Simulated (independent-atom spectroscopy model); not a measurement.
**Ion backscattering of PrMnNi₄**

Material: PrMnNi₄, density 8.156 g/cm³ (from a DFT-relaxed cell). Simulated ion backscattering from a thin film (Rutherford cross sections with L'Ecuyer screening, mean atomic weights, no energy loss or resonances); ideal resolution, and atoms about as light as the ion give no peak.

Input settings:

```yaml
task: "rbs"
elements: ["Pr", "Mn", "Ni"]
counts: [1, 1, 4]
density: 8.156   # g/cm^3
ion: "He"
ion_energy: 2.3   # MeV
scattering_angle: 160   # deg
```

Conditions: 2.3 MeV ⁴He ions, scattering angle 160°.

```tsv
energy (keV)	assignment	relative intensity	kinematic factor	cross section (b/sr)
1733	Mn	17.9	0.7534	0.642
1765	Ni	90.0	0.7672	0.806
2060	Pr	100.0	0.8956	3.58
```
